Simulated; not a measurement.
Si₂Rh in space group Fddd (No. 70; Si on 16f, Rh on 8a) at seven volumes, DFT-PBE with PAW potentials, shape and atoms relaxed at each. One row is withheld.

```
V (Å³/atom)  P (GPa)
-----------  -------
12.526         19.55
12.939         11.83
13.352          5.38
13.765          0.00
14.178         -4.37
14.591             ?
15.004        -10.85
```

Fit the shown pressures and predict the withheld one.

P = (3/2)B₀(x^(7/2) − x^(5/2))[1 + (3/4)(B′ − 4)(x − 1)] with x = (V₀/V)^(2/3). Least squares on the six rows gives V₀ = 13.768 Å³/atom, B₀ = 160 GPa, B′ = 5.46. At V = 14.591, x = 0.9620 and P = -7.93 GPa. The run itself gave -7.97 GPa.

The cell is a constructed one: a structure type filled with these elements; neither database checked (COD, Materials Project) lists it. Whether it is the stable phase at ambient conditions was not checked. Symmetry was held in the PBE relaxation; its stability against distortions is not shown here. The run is not spin-polarised.

Potentials: the later of the program's two PAW sets.
